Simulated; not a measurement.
In PBEsol in a plane-wave PAW code, AlMo$_{2}$C in the hexagonal phase (P6_3/mmc; Al on 2d, Mo on 4f, C on 2a) relaxes to a = 2.997 Å, c = 13.399 Å. C has 6 nearest neighbours from 2.10 Å (octahedral). Against the elements it lies at -0.21 eV/atom, with no fitted shifts.

Electronic character: metallic (no gap). Gap from PBEsol with spin–orbit coupling: none (metallic).

An equation-of-state fit gives a bulk modulus of 207 GPa. The relaxed-ion elastic constants in GPa are C11 = 352, C12 = 99.1, C13 = 153, C33 = 360, C44 = 144. The elastic constants imply a Debye temperature near 579 K. The highest mode at Γ lies at 671 cm⁻¹.

The start of the workflow was typed in or built on a structure type; neither database checked (COD, Materials Project) lists it. Whether it is the stable phase at ambient conditions was not checked. The PBEsol relaxation kept the symmetry of its start; whether a distortion lowers the energy is not shown. The run is not spin-polarised. As this level gives no gap, shear constants depend on the k-mesh and smearing (Fermi–Dirac, 0.1 eV here). As this level gives no gap, phonon frequencies hold no LO–TO term and depend on the k-mesh and smearing (Fermi–Dirac, 0.1 eV here). On the denser mesh and wider smearing of the elastic run this cell carries a stress of 0.5 GPa. The references are the lowest solids computed at this level, not always the standard phases. Scalar-relativistic: spin–orbit coupling is off unless named, which matters more the heavier the elements.

Potentials: the earlier of the program's two PAW sets. The files were generated under PBE; for other functionals the program regenerates the frozen cores, and for LDA and PBEsol the local potential too.
